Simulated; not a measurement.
CoO: relaxation

input.yaml:

```yaml
crystal:
  lattice:
    - [2.651465, 0.0, 0.0]
    - [0.0, 2.651465, 0.0]
    - [0.0, 0.0, 2.651465]
  atoms:
    - { symbol: Co, position: [0.0, 0.0, 0.0] }
    - { symbol: O, position: [0.5, 0.5, 0.5] }
  symmetry: { tolerance: 0.0003 }
kpoints:
  mp_grid: { grid: [7, 7, 7], shift: [0, 0, 0] }
magnetization:
  spin_polarized: false
scf:
  occupations: { method: fermi_dirac, width: 0.0175 }
hamiltonian:
  pseudopotentials: { kind: paw }
  xc: r2scan
basis:
  ecutwfc: 500
output:
  forces: true
  stress: true
  eigenvalues: true
  write_density: true
  write_potential: true
  elf: true
  volumetric_format: npy
relax:
  max_steps: 40
  cell: {}
  f_tol: 0.1
  max_displacement: 0.1
```

Launch command:

```bash
dft run input.yaml --threads 1 --pin off --max-ram 2560MiB --backend cpu --events-out ev --progress --plain --runs-dir out
```

Origin of the cell: a known structure type with other elements, at an estimated volume, so it need not be a known compound.

Output (shortened):

```
SCF iter   1: F=—  HF=-5696.853352 eV  Δρ=1.57e-2  dr2=2.39e-2  dr2_τ=8.85e-2
SCF iter   2: F=—  HF=-5696.924283 eV  Δρ=7.26e-3  dr2=4.32e-3  dr2_τ=6.75e-4  defer=4
SCF iter   3: F=—  HF=-5696.925577 eV  Δρ=2.18e-3  dr2=4.27e-4  dr2_τ=2.58e-5  defer=4
SCF iter   4: F=—  HF=-5696.926229 eV  Δρ=6.14e-3  dr2=5.41e-3  dr2_τ=2.00e-4  defer=4
SCF iter   5: F=—  HF=-5696.925555 eV  Δρ=7.70e-4  dr2=9.92e-5  dr2_τ=7.06e-6  defer=4
SCF iter   6: F=—  HF=-5696.925549 eV  Δρ=3.93e-4  dr2=2.05e-5  dr2_τ=1.52e-6  defer=4
SCF iter   7: F=—  HF=-5696.925547 eV  Δρ=1.62e-4  dr2=3.67e-6  dr2_τ=1.77e-7  defer=4
SCF iter   8: F=-5696.925546 eV  HF=-5696.925546 eV  Δρ=2.72e-5  dr2=5.73e-8  dr2_τ=9.50e-9
relax step   1: F+E_penalty+E_count = -5696.925546 eV  Δ(F+E_penalty+E_count) = +0.000e0 eV  max|allowed force component| = 0.0 eV/Å  Δτ_max = 0.0000 Å  P = -27.472 GPa  Ω = 18.641 Å³  (8 SCF […]
relax step   2: F+E_penalty+E_count = -5697.135222 eV  Δ(F+E_penalty+E_count) = -2.097e-1 eV  max|allowed force component| = 0.0 eV/Å  Δτ_max = 0.0000 Å  P = -13.177 GPa  Ω = 17.059 Å³  energ […]
relax step   3: F+E_penalty+E_count = -5697.173375 eV  Δ(F+E_penalty+E_count) = -3.815e-2 eV  max|allowed force component| = 0.0 eV/Å  Δτ_max = 0.0000 Å  P = +5.094 GPa  Ω = 15.823 Å³  energy […]
relax step   4: F+E_penalty+E_count = -5697.177494 eV  Δ(F+E_penalty+E_count) = -4.119e-3 eV  max|allowed force component| = 0.0 eV/Å  Δτ_max = 0.0000 Å  P = -0.081 GPa  Ω = 16.123 Å³  energy […]
relax step   5: F+E_penalty+E_count = -5697.177503 eV  Δ(F+E_penalty+E_count) = -9.143e-6 eV  max|allowed force component| = 0.0 eV/Å  Δτ_max = 0.0000 Å  P = +0.000 GPa  Ω = 16.118 Å³  energy […]
relax step   6: F+E_penalty+E_count = -5697.174168 eV  Δ(F+E_penalty+E_count) = +3.335e-3 eV  max|allowed force component| = 0.0 eV/Å  Δτ_max = 0.0000 Å  P = -0.070 GPa  Ω = 16.118 Å³  stress off target by 7.01e-2 GPa […]
relax step   7: F+E_penalty+E_count = -5697.174175 eV  Δ(F+E_penalty+E_count) = -7.563e-6 eV  max|allowed force component| = 0.0 eV/Å  Δτ_max = 0.0000 Å  P = -0.000 GPa  Ω = 16.113 Å³  energy […]
relax step   8: F+E_penalty+E_count = -5697.174175 eV  Δ(F+E_penalty+E_count) = -5.584e-10 eV  max|allowed force component| = 0.0 eV/Å  Δτ_max = 0.0000 Å  P = -0.001 GPa  Ω = 16.113 Å³  stress off target by 1.03e-3 GPa […]
SCF 8 converged in 6 iterations: F = -5697.174175 eV  dr2 = 5.25e-12
basis re-selected at this cell: Δ(F+E_penalty+E_count) = -5.584e-10 eV, ΔP = -0.001 GPa vs the last step (what re-selecting the basis moved, of the pressure what is left beyond the Pulay corr […]
SCF converged after 6 iterations
Free energy (F): -5697.174175 eV
Harris-Foulkes:  -5697.174175 eV  (|F-HF|=1.82e-12)
Internal energy: -5697.169604 eV  (E = F + TS)
E sigma→0 (E₀):  -5697.171889 eV
Entropy (-TS):   -0.004572 eV (-2.286 meV/atom)
Fermi energy:    17.066531 eV
--- Per-component energies (eV) ---
  E_band       = -252.123648
  E_kinetic    = 625.649790
  E_local      = -3124.348963  (includes V_loc(G=0)·N_el)
  E_nonlocal   = 517.595591
  E_hartree    = 1296.406582
  E_xc         = -228.503928
  E_vxc        = -331.047065  (∫ρ·V_xc dr)
  E_paw        = -1688.774073  (= ΣΔE_a)
  E_vpaw       = -553.375639  (= ΣTr[D̂ρ^β])
  E_aug_tail   = 0.001120  (compensation charges beyond the density's cutoff)
  E_vtau       = 20.588455  (kinetic-family band-sum trace: ∫τ·v_τ [+ j·A + Jᵃ·Aᵃ] dr)
  E_ewald      = -3094.868576
  E_core_change = -0.327147  (= ΣΔE_core)
  E_smearing   = -0.004572  (= −TS)
  Σ components = -5697.174175   (vs F -5697.174175, Δ=0.00e0)
--- Forces (eV/Å), atoms counted from 1 ---
  atom   1  Co     0.000000     0.000000    -0.000000
  atom   2  O     -0.000000     0.000000     0.000000
  max |Σ_I F_I| component: 0.0 eV/Å
--- Stress (GPa, compression-positive) ---
       -0.001031       0.000000       0.000000
        0.000000      -0.001031       0.000000
        0.000000       0.000000      -0.001031
  P = ⅓ Tr σ = -0.0010 GPa (-0.010 kbar)
--- Relaxed structure (6 steps of the walk, 6 accepted, 2 SCFs on fresh bases) ---
  F+E_penalty+E_count = -5697.174175 eV   max|allowed force component| = 0.0 eV/Å   (the final SCF, on the basis selected at the relaxed cell)
  cell:  # Å, volume = 16.1134 Å³
    - [2.525783, 0.0, 0.0]
    - [0.0, 2.525783, 0.0]
    - [0.0, 0.0, 2.525783]
  atoms:
    - { symbol: Co, position: [0.0, 0.0, 0.0] }
    - { symbol: O, position: [0.5, 0.5, 0.5] }
```

Caveats: no spin polarisation, so a magnetic state may lie lower; the k mesh is coarse if the cell is a metal; the relaxation held the start's symmetry, so the end may be a saddle point.

The run took 8.6 s on 1 thread of Arm Neoverse V2 (shared host), peak memory 0.31 GiB, from the program's own first density.
